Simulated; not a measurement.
Problem. NaBi (L1₀ or tetragonal B2, P4/mmm) is relaxed with DFT-LDA with PAW potentials. What lattice parameters of the conventional cell result?

Solution. a = 3.326 Å, c = 4.797 Å.

The workflow started from a Materials Project entry (that database holds measured and hypothetical structures alike); the Crystallography Open Database copy checked does not list it. With Na and Bi taken as one species the cell has the higher symmetry Fm-3m, so it may be an ordered model of a mixed-site phase. Its standing as an ambient phase is unchecked. The cell was relaxed with LDA under the symmetry of its start; of distortions, only those at the zone centre were tested. Axis ratios of metals converge slowly with the k-mesh, so a and c are less sure than the volume. Spin–orbit coupling is left out wherever it is not named.

Potentials: the later of the program's two PAW sets.
